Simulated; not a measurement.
**Formation energy of RbEuO2 (NaFeO2-type structure)**

Method: PBEsol, scalar-relativistic; collinear spin; PAW, 420 eV, Γ-centred 10×10×10 mesh, 0.05 eV Gaussian smearing; PAW files: the program's generated set soft_2.

The start was a prototype's sites filled with these elements; the Crystallography Open Database holds the compound in this structure.

The structure is trigonal, space group R-3m (No. 166). Conventional cell: a = 3.545 Å, b = 3.545 Å, c = 19.302 Å, α = 90.00°, β = 90.00°, γ = 120.00°. Around Rb (site symmetry -3m) lie 6 O at 2.91 Å. Eu (site symmetry -3m) has 6 O at 2.35 Å as nearest neighbours. Around O (site symmetry 3m) lie 3 Eu at 2.35 Å. (Shells end 15 % past the nearest neighbour.)

The elements were computed in their standard states (gases as isolated molecules) with the same datasets, cutoff and functional. The compound's run is ferromagnetic, with site spin moments Eu 6.00; O -0.12 μB. Absolute energies hang on the potentials; compare differences alone.

Energy of the relaxed cell (4 atoms, smearing extrapolated to zero): -13007.482 eV. Elements, in eV/atom: Rb -3216.988, Eu -8664.407, O -558.283.

Problem. What is the formation energy?

Solution. [-13007.482 − (1 × -3216.988 + 1 × -8664.407 + 2 × -558.283)] / 4 = -2.38 eV/atom, or -230 kJ per mole of atoms.

The value is for 0 K, without zero-point energy and without any correction for the binding of gas molecules. Uncorrected semilocal values for oxides, chalcogenides and halides often miss by tenths of an eV an atom. A negative value shows stability against the elements alone, not against other compounds or structures.

Formal charges Rb⁺, Eu³⁺, O²⁻ leave Eu³⁺ with an open 4f⁶ shell. Nothing in this functional splits the part-filled shell enough, so f states lie at the Fermi level.

For elements this heavy, spin–orbit coupling would shift levels and gaps; it isn't included here. The run wasn't fully tested for a lower electronic state. Site moments are of spin, integrated over atomic spheres. For an f⁶ shell, the formal count of Eu here, Hund's rules give L = S = 3 and J = 0, a non-magnetic ion. Spin-polarised DFT, with or without U, favours a large spin moment instead, a known failure, so moments and magnetic energies here aren't predictions. No antiparallel order was tried.

Run time: the run behind this (4 atoms in its input, 3 SCF iterations) needed 33 s of wall time on 4 threads (processor not recorded). The program was a development build.
